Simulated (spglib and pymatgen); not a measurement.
```yaml
crystal:
  lattice:
    - [5.09567, 0.00000, 0.00000]
    - [0.00000, 5.09567, 0.00000]
    - [0.00000, 0.00000, 5.09567]
  atoms:
    - { symbol: Sr, position: [0.00000, 0.50000, 0.50000] }
    - { symbol: Sr, position: [0.50000, 0.00000, 0.50000] }
    - { symbol: Sr, position: [0.50000, 0.50000, 0.00000] }
    - { symbol: As, position: [0.00000, 0.00000, 0.00000] }
    - { symbol: N, position: [0.50000, 0.50000, 0.50000] }
```

Q: Compute the reciprocal basis b1, b2, b3 (a_i·b_j = 2π δ_ij).

A: rows in 1/Å:
```
1.2330  0.0000  0.0000
0.0000  1.2330  0.0000
0.0000  0.0000  1.2330
```

Zone volume 1.875 Å⁻³.

Q: Reduce the Γ-centred 9×9×9 Monkhorst–Pack mesh by symmetry and time reversal: how many points are left?

A: 35 of 729.

Q: Which high-symmetry points and path would a band plot use?

A: Several could match; the one computed here: the path of Hinuma et al. (seekpath, lattice type cP2): Γ–X, X–M, M–Γ, Γ–R, R–X, R–M.

| point | k1 | k2 | k3 |
|---|---|---|---|
| Γ | 0.0000 | 0.0000 | 0.0000 |
| X | 0.0000 | 0.5000 | 0.0000 |
| M | 0.5000 | 0.5000 | 0.0000 |
| R | 0.5000 | 0.5000 | 0.5000 |

Coordinates from mp-1013555 of the Materials Project (computed, not measured). (spglib and pymatgen; tolerance 0.01 Å.)
